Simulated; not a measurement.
# Is this NbTe6Mo2 stable against decomposition?

Theory: DFT PBE, scalar-relativistic, plane waves, PAW. Settings: cutoff 420 eV, Γ-centred meshes spaced at most about 0.3 Å⁻¹, and about 0.25 Å⁻¹ or finer for metals (2π included), Gaussian smearing. No spin polarisation.

The zero of energy is the elements' standard structures at the same level; no fitted shifts are applied.

Temperature and zero-point effects are left out. No dispersion correction is applied, so the spacing and binding between layers, chains or molecules are poorly described (NbTe6Mo2 P-3m1, Te2Mo P6_3/mmc, NbTe2 C2/m). Spin–orbit coupling, which can matter for Te, is left out. The reference form of Te is held partly by dispersion forces, which this level lacks.

The competitors are the elements and 10 reference phases of this chemical system (from databases or known types, among them Nb2Te3, Nb3Te, Nb3Te4, Nb5Te4, NbTe, NbTe2, NbTe4, Te2Mo), relaxed at the same level; other known phases may be missing.

The candidate was reached from: Nb/Mo ordered on a cell of NbTe2.

Space group P-3m1 (No. 164). a = 3.565 Å, b = 3.565 Å, c = 23.506 Å, α = 90.00°, β = 90.00°, γ = 120.00°
```tsv
atom	site	symmetry	x	y	z
Nb	1a	-3m.	0.0000	0.0000	0.0000
Te	2d	3m.	0.6667	0.3333	0.2581
Te	2d	3m.	0.6667	0.3333	0.5859
Te	2d	3m.	0.6667	0.3333	0.9191
Mo	2c	3m.	0.0000	0.0000	0.3361
```

Problem. Into what would it decompose?

Solution. Its formation energy is -0.197 eV/atom. The lowest competing mixture at this composition is this:

```json
{"phase": "Te2Mo", "space group": "P6_3/mmc (No. 194)", "source": "Materials Project", "share of atoms": "0.6667", "ΔE_f (eV/atom)": "-0.267"}
{"phase": "NbTe2", "space group": "C2/m (No. 12)", "source": "COD", "share of atoms": "0.3333", "ΔE_f (eV/atom)": "-0.462"}
```

The mixture lies at -0.332 eV/atom, and the candidate lies 135 meV/atom above it. The candidate matches no cell in the subsets of the Crystallography Open Database and the Materials Project at hand. It is metastable at best. Whether it is a true minimum wasn't tested by phonons.
